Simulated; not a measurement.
Given:

HgS:
```cif
data_Hg3S3
_chemical_formula_sum 'Hg3 S3'
_space_group_name_H-M_alt 'P3221'
_space_group_IT_number 154
_space_group_name_Hall 'P 32 2"'
_cell_length_a 4.16168
_cell_length_b 4.16168
_cell_length_c 9.50325
_cell_angle_alpha 90.000
_cell_angle_beta 90.000
_cell_angle_gamma 120.000
loop_
_atom_site_label
_atom_site_type_symbol
_atom_site_symmetry_multiplicity
_atom_site_Wyckoff_symbol
_atom_site_fract_x
_atom_site_fract_y
_atom_site_fract_z
_atom_site_occupancy
Hg1 Hg 3 a 0.28653 0.28653 0.00000 1
S1 S 3 b 0.50127 0.50127 0.50000 1
```

This is the PBE+D3(BJ)-relaxed structure.

Q: All from the unnamed program at the PBE+D3(BJ) level (PAW), unless another level is named. Give the Bader charges.

A: Hg +0.52, S -0.52 e.

Space group P3_221. Symmetry was held in the PBE+D3(BJ) relaxation; of distortions, only those at the zone centre were tested. Scalar-relativistic: spin–orbit coupling is off unless named, which matters more the heavier the elements.

Potentials: the later of the program's two PAW sets.
